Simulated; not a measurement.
# TaTi3Si8 and its competing phases

All numbers below come from DFT PBE, scalar-relativistic, plane waves, PAW. All cells share a 420 eV cutoff and Γ-centred k meshes spaced at most about 0.3 Å⁻¹ (about 0.25 or finer for metals, 2π included). No spin polarisation.

The zero of energy is the elements' standard structures at the same level; no fitted shifts are applied.

All energies are static (0 K, no zero-point motion). The k mesh leaves some 4 meV/atom of noise in the energy of each metallic cell. Spin–orbit coupling, which can matter for Ta, is left out.

The competitors are the elements and 12 reference phases of this chemical system (from databases or known types, among them Ta2Si, Ta3Si, Ta5Si3, TaSi2, TaTi, TaTi3, Ti3Si, Ti5Si), relaxed at the same level; other known phases may be missing.

The candidate was reached from: Ti/Ta ordered on a cell of TiSi2.

```
Ti Ta Si
1.0
     4.14368   -4.29290    0.00000
     4.14368    4.29290    0.00000
     0.00000    0.00000    4.81806
Ti Ta Si
3 1 8
Direct
  0.50000 0.50000 0.00000
  0.00000 0.50000 0.25273
  0.50000 0.00000 0.74727
  0.00000 0.00000 0.50000
  0.83592 0.83592 0.00000
  0.33899 0.33899 0.50000
  0.16408 0.16408 0.00000
  0.66101 0.66101 0.50000
  0.65777 0.16137 0.24539
  0.16137 0.65777 0.75461
  0.34223 0.83863 0.24539
  0.83863 0.34223 0.75461
```

The lowest competing mixture at this composition:

| phase | space group | source | share of atoms | ΔE_f (eV/atom) |
| --- | --- | --- | --- | --- |
| TaSi2 | P6_422 (No. 181) | COD | 0.2500 | -0.479 |
| TiSi2 | Cmcm (No. 63) | Materials Project | 0.7500 | -0.566 |

Q: What are the hull's energy here, the candidate's formation energy and its margin?

A: The hull lies at -0.544 eV/atom, the weighted sum of the last column. The candidate has -0.546 eV/atom, which is level with it within the noise. The candidate matches no cell in the subsets of the Crystallography Open Database and the Materials Project at hand. Checks: no imaginary mode on a 1×1×2 q mesh. It holds Si–Si bonds in all directions (shortest 2.53 Å).
